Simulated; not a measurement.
Data:

RbPrSe2:
```
RbPrSe2
1.0
    2.18941     1.26406     7.96979
   -2.18941     1.26406     7.96979
    0.00000    -2.52812     7.96979
Rb Pr Se
1 1 2
Direct
  0.00000   0.00000   0.00000
  0.50000   0.50000   0.50000
  0.23365   0.23365   0.23365
  0.76635   0.76635   0.76635
```
The run started spin-polarised and ended ferromagnetic.

This is the r²SCAN-relaxed structure. Cartesian axes are those of the cell as given.

Question: All from DFT-r²SCAN with PAW potentials, unless another level is named. Predict the smallest direct gap on the standard path.

Answer: 1.09 eV.

Question: Next, the band gap?

Answer: 0.93 eV (indirect).

Question: Next, the weight of the valence-edge state by species (Voronoi cells)?

Answer: Pr 71 %, Se 27 %.

Question: And the weight of the conduction-edge state by species (Voronoi cells)?

Answer: Pr 98 %, Se 2 %.

Space group R-3m. The workflow started from a Materials Project entry (that database holds measured and hypothetical structures alike); the Crystallography Open Database files this formula in space group No. 166, but the cells were not matched. Whether it is the stable phase at ambient conditions was not checked. Symmetry was held in the r²SCAN relaxation; whether a distortion lowers the energy is not shown. The final state is ferromagnetic, the only order run, not a proven ground state. The cell computed holds one magnetic atom, so no antiferromagnetic order was within reach. Caveat: open 4f shells can settle in a state that is not the lowest. Other orbital occupations within this spin state were not tried. No Hubbard U is applied. Scalar-relativistic: spin–orbit coupling is off unless named, which matters more the heavier the elements.

Potentials: the later of the program's two PAW sets.
